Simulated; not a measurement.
A starting guess for Zn$_{3}$P$_{2}$:

```
CELL_PARAMETERS angstrom
      3.88811     0.00000     0.00000
     -1.94405     3.36720     0.00000
      0.00000     0.00000     6.05826
ATOMIC_POSITIONS crystal
  P  0.33333 0.66667 0.24670
  P  0.66667 0.33333 0.75330
  Zn 0.00000 0.00000 0.00000
  Zn 0.33333 0.66667 0.64700
  Zn 0.66667 0.33333 0.35300
```

What pressure and largest force component does PBE in a plane-wave PAW code find here?

8.7 GPa and 1.04 eV/Å.

Cell and atoms are relaxed under the start's symmetry. What changes?

The volume grows by 7.4 % and the energy changes by -67 meV/atom; space group P-3m1. Structure at the end of this first relaxation, on a coarse k-mesh:
```
CELL_PARAMETERS angstrom
      3.89230     0.00000     0.00000
     -1.94615     3.37083     0.00000
      0.00000     0.00000     6.49142
ATOMIC_POSITIONS crystal
  P  0.33333 0.66667 0.23193
  P  0.66667 0.33333 0.76807
  Zn 0.00000 0.00000 0.00000
  Zn 0.33333 0.66667 0.62554
  Zn 0.66667 0.33333 0.37446
```

A made-up cell: these elements were put on the sites of a structure type; neither database checked (COD, Materials Project) lists it. COD files the formula under space group No. 137, 224, so this cell is another polymorph or a model. Whether it is the stable phase at ambient conditions was not checked. The cell was relaxed with PBE under the symmetry of its start; whether a distortion lowers the energy is not shown.

Potentials: the later of the program's two PAW sets.
